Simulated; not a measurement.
CrCuO₂:
```xyz
8
Lattice="4.9267 0.0000 0.0000 0.0000 2.9570 0.0000 -1.5536 0.0000 5.7449" Properties=species:S:1:pos:R:3 pbc="T T T"
Cu     0.0000     0.0000     0.0000
Cr     1.6866     0.0000     2.8724
O      0.0122     0.0000     1.8346
O      3.3610     0.0000     3.9103
Cu     2.4634     1.4785     0.0000
Cr    -0.7768     1.4785     2.8724
O      2.4755     1.4785     1.8346
O      0.8976     1.4785     3.9103
```
Starting moments (μB, in the order of the atoms Cu Cr O O Cu Cr O O): 0.0 2.7 0.0 0.0 0.0 -2.7 0.0 0.0.

Relaxed with PBEsol. Special points in fractions of this cell's reciprocal vectors: Γ (0.000, 0.000, 0.000); Z (0.000, 0.500, 0.000); D (0.000, 0.500, 0.500); B (0.000, 0.000, 0.500); A (-0.500, 0.000, 0.500); E (-0.500, 0.500, 0.500); C2 (-0.500, 0.500, 0.000); Y2 (-0.500, 0.000, 0.000).

List the band energies nearest the valence-band maximum at these points for PBEsol (plane waves, PAW).

In eV from the valence-band maximum; about four levels below and three above (degenerate sets whole), none deeper than 8.9 eV; points with the same levels are listed once.

```csv
k,below,above
Γ ↑,-1.21 -0.69 -0.55 -0.33,1.45 2.03 2.08
Z ↑,-0.95 -0.40 -0.31 0.00,1.87 2.03 2.30
D ↑,-0.79 -0.73 -0.36 -0.12,1.79 2.00 2.21
B ↑,-1.01 -0.77 -0.40 -0.29,1.58 1.99 2.37
A ↑,-1.34 -0.91 -0.25 -0.22,1.47 1.92 2.09
E ↑,-1.04 -0.37 -0.21 -0.01,1.86 2.29 2.65
C2 ↑,-0.78 -0.52 -0.49 -0.37,1.63 1.97 2.56
Y2 ↑,-1.69 -0.81 -0.42 -0.13,1.46 1.52 1.99
```

Space group C2/m. The cell lies within 0.15 Å of space group R-3m, so the lower symmetry may be a remainder of the relaxation or due to the spin order. The cell was relaxed with PBEsol under the symmetry of its start, as lowered by the spin order. The final state is antiferromagnetic, chosen from 4 collinear starts compared on coarse meshes (ties went to the first, and starts can fall back to one state), not a proven ground state. No Hubbard U is applied. Point labels and valley counts follow the cell and symmetry of the run, lower than the named group.

Potentials: the later of the program's two PAW sets.
